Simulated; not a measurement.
Crystals of one structure type (zinc blende), relaxed and computed with PBE in a plane-wave PAW code.

```csv
crystal,a (Å),gap (eV),ΔH_f (eV/atom)
GaP,5.507,1.58,-0.43
GaAs,5.745,0.16,-0.35
GaSb,___,___,___
InSb,6.635,none,-0.13
```

Q: Complete the blanks.

A: 
- GaSb, a (Å): 6.214
- GaSb, gap (eV): none
- GaSb, ΔH_f (eV/atom): -0.17

All cells were relaxed under the symmetry of their starts (and spin orders); stability against distortions was not tested throughout. Spin–orbit coupling is left out wherever it is not named.

Potentials: the earlier of the program's two PAW sets.

Formation energies count from the lowest solids of the elements computed at the same level, not from gases.
